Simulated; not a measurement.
With PBE (plane waves, PAW), SiO₂ in the tetragonal phase (P4_12_12; Si on 4a, O on 8b) relaxes to a = 5.084 Å, c = 7.100 Å. Si has 4 nearest neighbours from 1.62 Å (tetrahedral); O has 2 nearest neighbours from 1.62 Å (bent). Its formation energy from the elements is -2.77 eV/atom, with no fitted shifts.

The Kohn–Sham gap is 5.51 eV (direct). The valence maximum lies at Γ and the conduction minimum at Γ. Electrons at the band edge weigh 0.54 mₑ (isotropic). The hole mass is 1.6, 1.9, 1.9 mₑ (principal values).

The bulk modulus is 15.8 GPa.

The cell was relaxed with PBE under the symmetry of its start. The references are the lowest solids computed at this level, not always the standard phases (solids in place of the gases).

Potentials: the later of the program's two PAW sets.
